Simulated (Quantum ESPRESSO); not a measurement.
## B$_{6}$As: field gradients at the nuclei

```yaml
crystal:
  lattice:
    - [3.06842, 1.77155, 3.96494]
    - [-3.06842, 1.77155, 3.96494]
    - [0.00000, -3.54311, 3.96494]
  atoms:
    - { symbol: B, position: [0.01528, 0.01528, 0.32488] }
    - { symbol: B, position: [0.98472, 0.98472, 0.67512] }
    - { symbol: B, position: [0.32488, 0.01528, 0.01528] }
    - { symbol: B, position: [0.67512, 0.98472, 0.98472] }
    - { symbol: B, position: [0.01528, 0.32488, 0.01528] }
    - { symbol: B, position: [0.98472, 0.67512, 0.98472] }
    - { symbol: B, position: [0.82186, 0.27247, 0.82186] }
    - { symbol: B, position: [0.17814, 0.72753, 0.17814] }
    - { symbol: B, position: [0.82186, 0.82186, 0.27247] }
    - { symbol: B, position: [0.17814, 0.17814, 0.72753] }
    - { symbol: B, position: [0.27247, 0.82186, 0.82186] }
    - { symbol: B, position: [0.72753, 0.17814, 0.17814] }
    - { symbol: As, position: [0.60055, 0.60055, 0.60055] }
    - { symbol: As, position: [0.39945, 0.39945, 0.39945] }
```
Geometry: a computed entry of the Materials Project; it was not checked against measured cells. It is B6As in R-3m; whether this form has been observed was not checked. Stability against distortions was not tested. Forces on the atoms reach 0.10 eV/Å at this level.

Convention: |Vzz| is the largest principal value, η_Q = (Vxx − Vyy)/Vzz, |C_Q| = |eQVzz/h|. Cores are frozen. Against all-electron runs on small test molecules, this scheme's |Vzz| missed by +19 % on B, −8 % on As. Where η passes 0.9 the sign of Vzz means little.

Quadrupole moments taken as inputs (sizes, barn, from the tables of PySCF and pymatgen): ¹¹B 0.0406, ⁷⁵As 0.314.

Problem. What do the calculations give at each independent site (field gradients by the PAW reconstruction of the field gradient on a scalar-relativistic PBE ground state (a modified build of Quantum ESPRESSO, JTH datasets), 20 Ha, k-mesh 5×5×5 through Γ)?

Solution. 
| site | site symmetry | Vzz (a.u.) | η_Q | ∣C_Q∣ (MHz) |
|---|---|---|---|---|
| B1 (atoms 1, 2, 3, 4, 5, 6) | m | -0.149 | 0.25 | 1.42 (¹¹B) |
| B2 (atoms 7, 8, 9, 10, 11, 12) | m | 0.026 | 0.91 | 0.25 (¹¹B) |
| As (atoms 13, 14) | 3m | 1.851 | 0.00 | 137 (⁷⁵As) |
